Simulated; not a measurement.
### Question
Al₂ZnTe₄ in space group I-4 (No. 82; Al on 2d, Al on 2b, Zn on 2a, Te on 8g) is relaxed with r²SCAN in a plane-wave PAW code. What lattice parameters of the conventional cell result?

### Answer
a = 6.043 Å, c = 11.904 Å.

### Question
Give the free coordinates with the occupied sites.

### Answer
In one choice of origin and axes:

```csv
atom,site,symmetry,x,y,z
Al,2d,-4..,0.5000,0.0000,0.2500
Al,2b,-4..,0.0000,0.0000,0.5000
Zn,2a,-4..,0.0000,0.0000,0.0000
Te,8g,1,0.2412,0.2629,0.1318
```

### Question
Is it a metal or does it have a gap at this level?

### Answer
A gap of 2.15 eV, indirect.

The workflow started from a Materials Project entry (that database holds measured and hypothetical structures alike); the Crystallography Open Database files this formula in space group No. 82, but the cells were not matched. Whether it is the stable phase at ambient conditions was not checked. The cell was relaxed with r²SCAN under the symmetry of its start; its stability against distortions is not shown here. Scalar-relativistic: spin–orbit coupling is off unless named, which matters more the heavier the elements.

Potentials: the later of the program's two PAW sets.
